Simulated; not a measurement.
# How far is this Zr₂B₃ from the hull?

Theory: DFT PBE, scalar-relativistic, plane waves, PAW. All cells share a 420 eV cutoff and Γ-centred k meshes spaced at most about 0.3 Å⁻¹ (about 0.25 or finer for metals, 2π included). No spin polarisation.

Formation energies are uncorrected and refer to the elements' standard structures at the same level.

These are static total energies at zero pressure.

The competitors are the elements and 3 reference phases of this chemical system (from databases or known types: ZrB, ZrB12, ZrB2), relaxed at the same level; other known phases may be missing.

The candidate was reached from: a relaxed cell, shaken at random and relaxed again.

```yaml
crystal:
  lattice:
    - [3.69345, 0.00000, 0.00000]
    - [-1.62966, 4.62755, 0.00000]
    - [-1.01558, -0.56223, 7.21037]
  atoms:
    - { symbol: Zr, position: [0.78667, 0.68317, 0.64958] }
    - { symbol: Zr, position: [0.90839, 0.72794, 0.11730] }
    - { symbol: Zr, position: [0.21333, 0.31683, 0.35042] }
    - { symbol: Zr, position: [0.09161, 0.27206, 0.88270] }
    - { symbol: B, position: [0.71534, 0.15644, 0.53035] }
    - { symbol: B, position: [0.58621, 0.12098, 0.10387] }
    - { symbol: B, position: [0.28466, 0.84356, 0.46965] }
    - { symbol: B, position: [0.41379, 0.87902, 0.89613] }
    - { symbol: B, position: [0.43242, 0.04727, 0.68737] }
    - { symbol: B, position: [0.56758, 0.95273, 0.31263] }
```

Problem. Is it stable, and against what?

Solution. Not stable. Its formation energy is -0.548 eV/atom. The lowest competing mixture at this composition is this:

```
phase       space group   source  share of atoms  ΔE_f (eV/atom)
   Zr                 -  element          0.1000         -0.0009
 ZrB2  P6/mmm (No. 191)      COD          0.9000          -1.020
```

The lowest database cell of Zr (-0.0009) lies slightly below the reference, hence the non-zero entry.

The mixture lies at -0.918 eV/atom, and the candidate lies 0.37 eV/atom above it. The candidate matches no cell in the subsets of the Crystallography Open Database and the Materials Project at hand. A phase this far over the hull is unlikely to be made. It holds B–B chains (shortest 1.64 Å).
